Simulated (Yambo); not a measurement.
Consider the following.

```
CELL_PARAMETERS angstrom
      3.28659     0.00000     0.00000
     -1.64329     2.84627     0.00000
      0.00000     0.00000    16.30000
ATOMIC_POSITIONS crystal
  Se 0.33333 0.66667 0.89661
  Se 0.33333 0.66667 0.10339
  W  0.66667 0.33333 0.00000
```

Workflow: norm-conserving PBE (stringent potentials; Quantum ESPRESSO, 104 Ry, no spin-orbit coupling), then G0W0 in Yambo (6×6×1 Γ-centred k mesh, bands 20 to 122 and a 6 Ry block in the screening, 122 bands in G with the Bruneval-Gonze terminator, plasmon pole fitted at 27.2 eV, slab-truncated Coulomb interaction, stochastic integration of W near q = 0).

Problem. Give the PBE and G0W0 gaps between the band edges found on this mesh, and say where the edges lie.

Solution. Edges: K → (0.167, 0.167). PBE: 1.65 eV; G0W0: 2.31 eV. Convergence of the G0W0 settings was not tested. Without spin-orbit coupling, band edges of such heavy elements can be off by tenths of an eV.

Geometry relaxed with PBE+D3(BJ).
